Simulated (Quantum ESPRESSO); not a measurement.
Quadrupole interaction in Li₆Br₃N

```xyz
10
Lattice="4.1935 -4.0417 0.0000 4.1935 4.0417 0.0000 -3.8183 0.0000 5.6472" Properties=species:S:1:pos:R:3 pbc="T T T"
Li    -2.0484     0.0000     4.8302
Li     6.6172     0.0000     0.8170
Li     0.0149    -2.6137     4.3733
Li     4.5539     2.6137     1.2739
Li     4.5539    -2.6137     1.2739
Li     0.0149     2.6137     4.3733
Br     2.2844    -2.1615     2.8236
Br     2.2844     2.1615     2.8236
Br     4.1935     0.0000     0.0000
N      0.0000     0.0000     0.0000
```
Geometry: a computed entry of the Materials Project; it was not checked against measured cells. It is Li6Br3N in C2/m; whether this form has been observed was not checked. Stability against distortions was not tested. Forces on the atoms reach 0.11 eV/Å at this level.

Computed: field gradients by PBE PAW (JTH datasets; density from pw.x of a modified build of Quantum ESPRESSO, gradients reconstructed from it by a script), 25 Ha, k-mesh 4×4×4 through Γ.

```csv
site,site symmetry,Vzz (10²¹ V/m²),η_Q,∣C_Q∣ (MHz)
"Li1 (atoms 1, 2)",m,-0.44,0.21,0.42 (⁷Li)
"Li2 (atoms 3, 4, 5, 6)",1,-0.44,0.18,0.43 (⁷Li)
"Br1 (atoms 7, 8)",2,-9.49,0.41,71.8 (⁷⁹Br)
Br2 (atom 9),2/m,-12.76,0.10,96.6 (⁷⁹Br)
N (atom 10),2/m,-0.68,0.53,0.33 (¹⁴N)
```

Quadrupole moments taken as inputs (sizes, barn, from the tables of PySCF and pymatgen): ⁷Li 0.0401, ⁷⁹Br 0.313, ¹⁴N 0.0204.

Principal values are ordered |Vxx| ≤ |Vyy| ≤ |Vzz|, η = (Vxx − Vyy)/Vzz, and C_Q = eQVzz/h is given by its size. Cores are frozen. Against all-electron runs on small test molecules, this scheme's |Vzz| missed by +6 % on Li, −5 % on Br, under 1 % on N.
